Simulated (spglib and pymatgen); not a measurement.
## CaSnF$_{6}$: one structure

The cell below is in an arbitrary setting: basis, origin, orientation and order of atoms are not standard.

```xyz
8
Lattice="-2.8991 -1.6738 9.7661 2.8991 -1.6738 9.7661 -5.7982 3.3476 -4.8831" Properties=species:S:1:pos:R:3 pbc="T T T"
Ca    -1.0556    -1.5914    13.7246
F     -0.6401    -0.0337     7.5407
F      1.4280    -1.4753    10.1424
F     -2.8134    -1.0563    12.4238
F     -2.1968    -0.4527     5.2593
F     -5.2971     2.1752     0.3762
F     -2.6123     1.3372     2.6576
Sn    -3.9547     0.0824    11.2831
```

Question: Determine the space group and list the independent atoms.

Answer: Trigonal, point group -3, Pearson symbol hR8; the primitive cell holds 8 atoms. Sites, in one of the equivalent choices of origin:

Space group R-3, hexagonal axes (No. 148); a = 5.7982 Å, b = 5.7982 Å, c = 14.6492 Å, α = 90.00°, β = 90.00°, γ = 120.00°

```json
[
 {"atom": "Ca", "site": "3a", "symmetry": "-3.", "x": "0.0000", "y": "0.0000", "z": "0.0000"},
 {"atom": "Sn", "site": "3b", "symmetry": "-3.", "x": "0.0000", "y": "0.0000", "z": "0.5000"},
 {"atom": "F", "site": "18f", "symmetry": "1", "x": "0.2499", "y": "0.3565", "z": "0.0888"}
]
```

Coordinates from mp-4782 of the Materials Project (computed, not measured). (spglib and pymatgen; tolerance 0.01 Å.)
